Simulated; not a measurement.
SrTiO$_{3}$:
Space group I4/mcm (No. 140); a = 5.488 Å, b = 5.488 Å, c = 7.809 Å, α = 90.00°, β = 90.00°, γ = 90.00°

```json
[
 {"atom": "Sr", "site": "4b", "symmetry": "-42m", "x": "0.0000", "y": "0.5000", "z": "0.2500"},
 {"atom": "Ti", "site": "4c", "symmetry": "4/m..", "x": "0.0000", "y": "0.0000", "z": "0.0000"},
 {"atom": "O", "site": "8h", "symmetry": "m.2m", "x": "0.2254", "y": "0.2746", "z": "0.0000"},
 {"atom": "O", "site": "4a", "symmetry": "422", "x": "0.0000", "y": "0.0000", "z": "0.2500"}
]
```
(The calculation used a cell of 10 atoms; values per cell refer to that cell.)

Relaxed at zero pressure with DFT-PBEsol with PAW potentials.

Question: The volume is raised by 6 % and shape and atoms relax at that volume. What pressure results, and how do the axes share the change?

Answer: -9.4 GPa; a 2.1 %, b 2.1 %, c 1.7 %; the energy rises by 22 meV/atom.

Question: The gap sampled on the k-mesh is 1.97 eV before. And after?

Answer: 1.81 eV.

Question: Give the new structure.

Answer: 
Space group I4/mcm (No. 140); a = b = 5.602 Å, c = 7.943 Å, α = β = γ = 90.00°

| atom | site | symmetry | x | y | z |
|---|---|---|---|---|---|
| Sr | 4b | -42m | 0.0000 | 0.5000 | 0.2500 |
| Ti | 4c | 4/m.. | 0.0000 | 0.0000 | 0.0000 |
| O | 8h | m.2m | 0.2329 | 0.2671 | 0.0000 |
| O | 4a | 422 | 0.0000 | 0.0000 | 0.2500 |

The phase is kept; no other phase was compared at this pressure.

The workflow started from a Materials Project entry (that database holds measured and hypothetical structures alike); the Crystallography Open Database files this formula in space group No. 140, but the cells were not matched. It is not the phase usual at ambient conditions (space group No. 221). The PBEsol relaxation kept the symmetry of its start. At this level the phase is dynamically unstable (imaginary phonons). The run is not spin-polarised. Scalar-relativistic: spin–orbit coupling is off unless named, which matters more the heavier the elements.

Potentials: the earlier of the program's two PAW sets. The files were generated under PBE; for other functionals the program regenerates the frozen cores, and for LDA and PBEsol the local potential too.
